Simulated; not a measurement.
A starting guess for TiGa2:

```xyz
6
Lattice="0.0000 4.1922 4.6143 2.4718 0.0000 4.6143 2.4718 4.1922 0.0000" Properties=species:S:1:pos:R:3 pbc="T T T"
Ga     1.2359     0.6629     2.3072
Ga     1.2359     3.5293     2.3072
Ga     2.4718     1.4332     4.6143
Ga     2.4718     6.9512     4.6143
Ti     3.7077     6.2883     6.9215
Ti     2.4718     4.1922     4.6143
```

**Question.** What pressure and largest force component does DFT-PBEsol with PAW potentials find here?

**Answer.** -0.2 GPa and 0.04 eV/Å.

**Question.** Cell and atoms are relaxed under the start's symmetry. What changes?

**Answer.** The volume shrinks by 0.7 % and the energy changes by -10 meV/atom; space group Fddd. Structure at the end of this first relaxation, on a 9×9×9 k-mesh:
```xyz
6
Lattice="0.0000 3.9554 4.5782 2.6232 0.0000 4.5782 2.6232 3.9554 0.0000" Properties=species:S:1:pos:R:3 pbc="T T T"
Ga     1.3116     0.6829     2.2891
Ga     1.3116     3.2724     2.2891
Ga     2.6232     1.2947     4.5782
Ga     2.6232     6.6160     4.5782
Ti     3.9347     5.9330     6.8673
Ti     2.6232     3.9554     4.5782
```

The start of the workflow was typed in or built on a structure type; neither database checked (COD, Materials Project) lists it. Whether it is the stable phase at ambient conditions was not checked. Symmetry was held in the PBEsol relaxation; whether a distortion lowers the energy is not shown. The run is not spin-polarised.

Potentials: the later of the program's two PAW sets.
